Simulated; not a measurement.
The cell whose phonons are given is a generated cell of Se: the first start was made by placing the elements on the sites of a structure type, and the end was not matched to a known phase here, so it may be hypothetical. Known forms of Se include space group No. 152.

Phonons of a relaxed structure of Se by density-functional perturbation theory (low response-accuracy setting, no LO–TO term) at Γ and zone-boundary points with q components 0 or ½ of the primitive reciprocal vectors. Method: PBEsol (plane waves to 420 eV, PAW, scalar-relativistic). Γ-centred k-mesh 10×14×14, Fermi–Dirac smearing 0.05 eV. The values are rounded to 5 cm⁻¹; in metals and narrow-gap cells they move by 10 % and more with mesh and smearing.

```
Se
1.0
    5.58986     0.00000     0.00000
    0.00000     2.05895     4.44722
    0.00000    -2.05895     4.44722
Se
4
Direct
  0.00000   0.01620   0.01620
  0.50000   0.03098   0.03098
  0.00000   0.65834   0.65834
  0.50000   0.29447   0.29447
```

Space group Amm2 (No. 38).

```csv
q,wavenumbers (cm⁻¹; i marks imaginary)
Γ,"90i, 20i, 0 (×3), 30, 60, 65, 95, 120, 200, 225"
"Z (½, 0, 0)","75i, 25i, 5i, 40, 50, 55, 60, 95 (×2), 105, 205, 220"
"S (0, ½, 0)","25i, 5, 40, 45, 55, 65, 70, 90, 100, 175, 200, 205"
"R (½, ½, 0)","35i, 15, 25, 45, 65 (×2), 80, 110 (×2), 180, 205, 210"
```

Task: What do these wavenumbers say about the structure?

Result: It is dynamically unstable: imaginary modes at Γ (90i cm⁻¹), Z (½, 0, 0) (75i cm⁻¹), S (0, ½, 0) (25i cm⁻¹), R (½, ½, 0) (35i cm⁻¹).

No spin polarisation in the result.
